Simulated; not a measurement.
Is this NaTe stable against decomposition?

Level of theory: DFT PBE, scalar-relativistic, plane waves, PAW. Settings: cutoff 420 eV, Γ-centred meshes spaced at most about 0.3 Å⁻¹, and about 0.25 Å⁻¹ or finer for metals (2π included), Gaussian smearing. No spin polarisation.

The zero of energy is the elements' standard structures at the same level; no fitted shifts are applied.

All energies are static (0 K, no zero-point motion). These runs have no spin–orbit coupling, which can matter for Te. In NaTe Immm an odd number of electrons in the primitive cell allows no gap without spin; a larger cell or a magnetic state could open one. The reference form of Te is held partly by dispersion forces, which this level lacks.

The competitors are the elements and 2 reference phases of this chemical system (from databases or known types: Na2Te, NaTe3), relaxed at the same level; other known phases may be missing.

The candidate was reached from: CuTe type (Pmmn), changed on relaxing.

```cif
data_structure
_symmetry_space_group_name_H-M 'Immm'
_symmetry_Int_Tables_number 71
_cell_length_a 3.1718
_cell_length_b 5.6970
_cell_length_c 6.5250
_cell_angle_alpha 90.000
_cell_angle_beta 90.000
_cell_angle_gamma 90.000
_cell_volume 117.91
loop_
_atom_site_label
_atom_site_type_symbol
_atom_site_symmetry_multiplicity
_atom_site_Wyckoff_symbol
_atom_site_fract_x
_atom_site_fract_y
_atom_site_fract_z
_atom_site_occupancy
Na1 Na 2 c 0.50000 0.50000 0.00000 1
Te1 Te 2 a 0.00000 0.00000 0.00000 1
```

Question: Where does it stand against these competitors?

Answer: Not stable. Its formation energy is -0.617 eV/atom. The lowest competing mixture at this composition is this:

| phase | space group | source | share of atoms | ΔE_f (eV/atom) |
| --- | --- | --- | --- | --- |
| Na2Te | Fm-3m (No. 225) | COD | 0.6000 | -0.940 |
| NaTe3 | P-3c1 (No. 165) | Materials Project | 0.4000 | -0.389 |

The mixture lies at -0.720 eV/atom, and the candidate lies 103 meV/atom above it (102 meV/atom from unrounded values). The candidate matches no cell in the subsets of the Crystallography Open Database and the Materials Project at hand. It is metastable at best. Whether it is a true minimum wasn't tested by phonons.
